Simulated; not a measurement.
A hypothetical structure of WSe2, relaxed from the C14 (MgZn₂) Laves type; it is not the layered phase known for this compound. Space group P6₃/mmc (No. 194). Level of theory: r2SCAN (plane waves to 500 eV, PAW, scalar-relativistic).

```cif
data_Se8W4
_chemical_formula_sum 'W4 Se8'
_space_group_name_H-M_alt 'P63/mmc'
_space_group_IT_number 194
_space_group_name_Hall '-P 6c 2c'
_cell_length_a 5.13700
_cell_length_b 5.13700
_cell_length_c 10.72435
_cell_angle_alpha 90.000
_cell_angle_beta 90.000
_cell_angle_gamma 120.000
loop_
_atom_site_label
_atom_site_type_symbol
_atom_site_symmetry_multiplicity
_atom_site_Wyckoff_symbol
_atom_site_fract_x
_atom_site_fract_y
_atom_site_fract_z
_atom_site_occupancy
W1 W 4 f 0.66667 0.33333 0.05284 1
Se1 Se 2 a 0.00000 0.00000 0.00000 1
Se2 Se 6 h 0.33049 0.16524 0.25000 1
```

For WSe2, the volume per atom comes out as 20.42 Å³. The density is 9.26 g/cm³ and the band gap comes out as no gap (metallic). The density of states at the Fermi level is about 0.58 states/eV/atom (0.05 eV Fermi–Dirac broadening, 9×9×4 k-mesh), the shortest distances is Se–Se 2.55 Å; Se–W 2.59 Å; W–W 3.17 Å and the k-mesh is 9×9×4.

Band energies at high-symmetry points (eV from the Fermi level; labels of this space group; no spin-orbit coupling), from −5 eV up to 3.9 eV:

| point | energies |
|---|---|
| Γ | -4.33 -4.33 -4.12 -4.12 -3.41 -3.41 -2.77 -2.70 -2.34 -1.60 -1.60 -1.47 -0.88 -0.88 -0.60 0.58 0.77 0.95 0.95 1.29 1.29 1.39 1.39 1.47 2.26 2.26 2.29 2.29 2.95 2.97 3.33 3.57 3.57 |
| M | -4.93 -4.50 -4.49 -3.88 -3.64 -3.63 -3.62 -3.41 -3.37 -3.17 -3.05 -2.86 -2.65 -2.54 -1.97 -1.24 -1.09 -1.07 -1.02 -0.87 -0.38 -0.28 -0.13 0.64 0.87 1.02 1.18 1.23 1.32 1.42 1.87 2.15 2.60 2.72 2.86 3.33 3.70 |
| K | -4.85 -4.82 -4.82 -4.44 -4.44 -3.50 -3.50 -2.55 -2.33 -1.49 -1.49 -1.34 -1.12 -1.12 -1.11 -1.05 -0.95 -0.95 -0.49 -0.49 0.28 0.28 0.48 0.65 0.94 1.09 1.09 1.09 1.19 2.46 2.46 2.80 2.80 2.93 3.15 |
| A | -3.52 -3.52 -3.52 -3.52 -3.20 -3.20 -1.57 -1.57 -1.36 -1.36 -1.36 -1.36 -0.14 -0.14 1.24 1.24 1.24 1.24 1.72 1.72 1.89 1.89 1.89 1.89 2.54 2.54 2.54 2.54 2.96 2.96 3.78 3.78 |
| L | -4.60 -4.60 -3.70 -3.70 -3.66 -3.66 -3.39 -3.39 -3.15 -3.15 -2.75 -2.75 -1.86 -1.86 -1.51 -1.51 -1.20 -1.20 -0.37 -0.37 0.37 0.37 0.62 0.62 1.04 1.04 1.18 1.18 1.60 1.60 1.65 1.65 3.39 3.39 3.47 3.47 |
| H | -4.82 -4.82 -4.06 -4.06 -3.77 -3.77 -2.15 -2.15 -1.51 -1.51 -1.22 -1.22 -0.92 -0.92 -0.84 -0.84 -0.77 -0.77 -0.25 -0.25 0.14 0.14 0.95 0.95 1.09 1.09 1.41 1.41 2.26 2.26 2.47 2.47 2.87 2.87 |

The relaxed cell holds triangles of bonded Se atoms (Se–Se 2.55 Å). The run was done without spin polarisation.

The run could not lose the symmetry of its start.

The first start was generated by placing the elements on the sites of a structure type. The measured layered structure of WSe2 (2H), a semiconductor, has the same space group, P6₃/mmc (No. 194), but its atoms sit on other sites, so the metallic result here doesn't apply to it.
